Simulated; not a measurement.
AlBW:
Space group Cmcm (No. 63); a = 3.172 Å, b = 13.813 Å, c = 3.082 Å, α = β = γ = 90.00°

| atom | site | symmetry | x | y | z |
|---|---|---|---|---|---|
| Al | 4c | m2m | 0.0000 | 0.6998 | 0.2500 |
| B | 4c | m2m | 0.0000 | 0.5342 | 0.2500 |
| W | 4c | m2m | 0.0000 | 0.0902 | 0.7500 |
(The calculation used a cell of 6 atoms; values per cell refer to that cell.)

Relaxed with LDA.

**Question.** Decompose the optical modes at the zone centre into irreducible representations, and say which are infrared and Raman allowed.

**Answer.** Point group mmm: Γ_opt = 3Ag + 3B1g + 2B1u + 2B2u + 3B3g + 2B3u. Infrared: B1u, B2u, B3u. Raman: Ag, B1g, B3g.

**Question.** Assign frequencies (DFPT, the unnamed program at the LDA level (PAW)).

**Answer.** B1g 136, B3g 150, Ag 193, B1u 233, B3u 238, B2u 300, B3g 354, B1g 369, Ag 413, B1u 446, B1g 492, B3u 492, B2u 572, Ag 651, B3g 755 cm⁻¹.

Subscripts of B labels follow the axes of the standard setting.

The first step of the workflow began from a Materials Project structure, measured or hypothetical; the Crystallography Open Database files this formula in space group No. 63, but the cells were not matched. Its standing as an ambient phase is unchecked. Symmetry was held in the LDA relaxation; its stability against distortions is not shown here. The run is not spin-polarised. As this level gives no gap, phonon frequencies hold no LO–TO term and depend on the k-mesh and smearing (Fermi–Dirac, 0.1 eV here). Spin–orbit coupling is left out wherever it is not named.

Potentials: the later of the program's two PAW sets.
